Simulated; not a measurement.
A hypothetical form of NbO, less dense than the known one, with one formula unit per cell (not the known cubic NbO; set up in space group Pmmm, No. 47, with Nb on 1a and O on 1c, and tetragonal P4/mmm or close to it once relaxed) at seven volumes, LDA (plane waves, PAW), shape and atoms relaxed at each. One row is withheld.

```csv
V (Å³/atom),P (GPa)
13.910,?
14.369,7.40
14.828,3.27
15.286,-0.11
15.745,-2.97
16.203,-5.37
16.662,-7.43
```

**Question.** Fit the shown pressures and predict the withheld one.

**Answer.** P = (3/2)B₀(x^(7/2) − x^(5/2))[1 + (3/4)(B′ − 4)(x − 1)] with x = (V₀/V)^(2/3). Least squares on the six rows gives V₀ = 15.270 Å³/atom, B₀ = 105 GPa, B′ = 4.83. At V = 13.910, x = 1.0642 and P = 12.28 GPa. The run itself gave 12.43 GPa.

The workflow started from an entry of the Crystallography Open Database (COD), which files this formula under 3 space groups. The relaxed structure is no longer the filed one. The cell keeps a stress of up to 0.2 GPa. Symmetry was held in the LDA relaxation; of distortions, only those at the zone centre were tested. No spin polarisation was allowed. The volume moved by -65 % from the start of the relaxation. So large a collapse suggests that the filed cell lacks atoms.

Potentials: the later of the program's two PAW sets.
